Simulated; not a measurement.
The relaxed structure here is a generated cell of WS2: the first start was made by placing the elements on the sites of a structure type, and the end was not matched to a known phase here, so it may be hypothetical. Known forms of WS2 include space group No. 194.

A relaxed structure of WS2. Space group C2/m (No. 12). The numbers are results of r2SCAN (plane waves to 500 eV, PAW, scalar-relativistic), not measurements.

Space group C2/m (No. 12); a = 5.6377 Å, b = 10.5152 Å, c = 5.4673 Å, α = γ = 90.00°, β = 91.85°

```json
[
 {"atom": "S", "site": "4i", "symmetry": "m", "x": "0.1724", "y": "0.0000", "z": "0.7263"},
 {"atom": "S", "site": "8j", "symmetry": "1", "x": "0.3293", "y": "0.1645", "z": "0.2353"},
 {"atom": "W", "site": "4h", "symmetry": "2", "x": "0.5000", "y": "0.3123", "z": "0.5000"},
 {"atom": "W", "site": "2b", "symmetry": "2/m", "x": "0.0000", "y": "0.5000", "z": "0.0000"}
]
```
(The calculation used a cell of 9 atoms; values per cell refer to that cell.)

```yaml
volume_per_atom: 18.00 Å³
band_gap: no gap (metallic)
Density of states at the Fermi level: about 0.44 states/eV/atom (0.05 eV Fermi–Dirac broadening, 10×10×9 k-mesh)
shortest_distances: S–W 2.31 Å; S–S 3.10 Å; W–W 3.11 Å
k-mesh: 10×10×9
```

Band energies at high-symmetry points (eV from the Fermi level; labels of this space group; no spin-orbit coupling), from −5 eV up to 3.4 eV:

```
point                                                                                                                           energies
-----  ---------------------------------------------------------------------------------------------------------------------------------
Γ                            -4.11 -4.03 -3.13 -3.09 -2.55 -2.13 -1.59 -1.39 -1.05 -0.75 -0.68 -0.38 -0.18 0.45 0.65 2.04 2.15 2.26 3.05
Y       -4.84 -4.62 -4.57 -4.53 -4.17 -3.86 -3.79 -3.19 -2.85 -2.41 -2.38 -1.61 -1.27 -0.65 0.28 0.75 1.37 1.60 1.62 2.33 2.62 2.65 2.84
M            -4.63 -4.39 -4.23 -3.79 -3.68 -3.26 -3.02 -2.76 -2.67 -2.07 -1.54 -0.88 -0.67 -0.63 0.23 0.53 1.57 1.62 2.06 2.30 3.28 3.28
A                              -4.58 -4.51 -4.16 -4.07 -3.98 -2.33 -1.72 -1.70 -1.08 -0.65 -0.41 0.10 0.16 0.40 1.04 1.40 2.33 2.61 3.19
L2                -4.83 -4.31 -3.87 -3.64 -3.40 -3.12 -2.88 -2.47 -2.33 -2.19 -1.52 -1.03 -0.83 -0.32 0.09 0.82 0.83 1.49 2.21 2.95 3.41
V2     -4.96 -4.83 -4.68 -4.53 -4.24 -4.05 -3.29 -3.19 -3.11 -2.44 -1.98 -1.77 -1.42 -0.65 -0.27 0.69 1.09 1.41 1.77 2.26 2.47 3.08 3.33
```

The calculation was run without spin polarisation, so it doesn't test for magnetism.
